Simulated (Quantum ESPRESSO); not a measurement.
# H8N2ClF (changed cell): field gradients at the nuclei

```
CELL_PARAMETERS angstrom
      4.68797     0.00000     0.00000
     -2.34399     4.05990     0.00000
      0.00000     0.00000     8.19380
ATOMIC_POSITIONS crystal
  H  0.54765 0.09530 0.87950
  H  0.45650 0.54350 0.45015
  H  0.90470 0.45235 0.87950
  H  0.45650 0.91300 0.45015
  H  0.54765 0.45235 0.87950
  H  0.08700 0.54350 0.45015
  H  0.33333 0.66667 0.28313
  H  0.66667 0.33333 0.70163
  N  0.33333 0.66667 0.41066
  N  0.66667 0.33333 0.83081
  Cl 0.33333 0.66667 0.02077
  F  0.66667 0.33333 0.50445
```
The cell was made here from a computed Materials Project entry: one of 2 F replaced by Cl, cell and atoms relaxed (PBE without dispersion, pw.x of a modified build of Quantum ESPRESSO, symmetry kept). The parent is H4NF in P6₃mc; whether this form has been observed was not checked. The swapped cell is a model, not a known phase. Stability against distortions was not tested.

Computed: field gradients by the PAW reconstruction of the field gradient on a scalar-relativistic PBE ground state (Quantum ESPRESSO, JTH datasets), 30 Ha, k-mesh 6×6×3 through Γ.

```tsv
site	site symmetry	Vzz (a.u.)	η_Q	∣C_Q∣ (MHz)
H1 (atoms 1, 3, 5)	m	0.260	0.00	0.18 (²H)
H2 (atoms 2, 4, 6)	m	0.236	0.01	0.16 (²H)
H3 (atom 7)	3m	0.264	0.00	0.18 (²H)
H4 (atom 8)	3m	0.207	0.00	0.14 (²H)
N1 (atom 9)	3m	under 0.02	–	under 0.096 (¹⁴N)
N2 (atom 10)	3m	-0.041	0.00	0.20 (¹⁴N)
Cl (atom 11)	3m	0.355	0.00	6.81 (³⁵Cl)
F (atom 12)	3m	-0.048	0.00	–
```

Quadrupole moments taken as inputs (sizes, barn, from the tables of PySCF and pymatgen): ²H 0.00286, ¹⁴N 0.0204, ³⁵Cl 0.0817.

Convention: |Vzz| is the largest principal value, η_Q = (Vxx − Vyy)/Vzz, |C_Q| = |eQVzz/h|. Cores are frozen. Against all-electron runs on small test molecules, this scheme's |Vzz| missed by −3 to +1 % on H, under 1 % on N, −3 to −9 % on Cl, −6 to +4 % (−29 % in KF) on F.
